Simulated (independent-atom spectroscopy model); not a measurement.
# Ion backscattering of Rb₂CoS₂

Material: Rb₂CoS₂, density 3.427 g/cm³ (from a DFT-relaxed cell). Calculated for a thin film: kinematic factor at the mean atomic weight, Rutherford cross section in the laboratory frame with L'Ecuyer screening, area = atoms × cross section. Energy loss, isotope splitting and nuclear resonances are left out, resolution is ideal, and atoms about as light as the ion give no peak.

Conditions: 2.3 MeV ⁴He ions, scattering angle 160°.

| energy (keV) | assignment | relative intensity | kinematic factor | cross section (b/sr) |
| --- | --- | --- | --- | --- |
| 1413 | S | 18.3 | 0.6145 | 0.258 |
| 1767 | Co | 26.6 | 0.7681 | 0.750 |
| 1918 | Rb | 100.0 | 0.8338 | 1.41 |
